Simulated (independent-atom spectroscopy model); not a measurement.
## X-ray reflectivity of Pd / Si

Calculated: specular X-ray reflectivity by Parratt recursion with Névot-Croce roughness and Henke factors; no beam divergence or background; θ is the grazing angle of incidence, not 2θ. Photon energy 6930.3 eV; layers from the top.

```tsv
layer	density (g/cm³)	thickness (nm)	roughness of its top (nm)
Pd	11.9	1.65	0.12
Si	2.33	substrate	0.55
```

```
θ (°)  log₁₀ R
  0.1    -0.02
 0.15    -0.04
  0.2    -0.06
 0.25    -0.12
  0.3    -0.53
 0.35    -0.74
  0.4    -0.90
 0.45    -1.03
  0.5    -1.14
 0.55    -1.24
  0.6    -1.33
 0.65    -1.42
  0.7    -1.50
 0.75    -1.58
  0.8    -1.66
 0.85    -1.73
  0.9    -1.80
 0.95    -1.87
    1    -1.94
 1.05    -2.01
  1.1    -2.07
 1.15    -2.14
  1.2    -2.20
 1.25    -2.27
  1.3    -2.33
 1.35    -2.40
  1.4    -2.46
 1.45    -2.53
  1.5    -2.59
 1.55    -2.66
  1.6    -2.73
 1.65    -2.79
  1.7    -2.86
 1.75    -2.93
  1.8    -2.99
 1.85    -3.06
  1.9    -3.13
 1.95    -3.20
    2    -3.26
 2.05    -3.33
  2.1    -3.40
 2.15    -3.47
  2.2    -3.53
 2.25    -3.60
  2.3    -3.67
 2.35    -3.73
  2.4    -3.79
 2.45    -3.85
  2.5    -3.91
 2.55    -3.97
```

The reflectivity stays below one half from 0.3° on. Away from its ends the grid shows no minima deeper than 0.02 in log₁₀ R, and log₁₀ R is -4.0 at 2.55°.
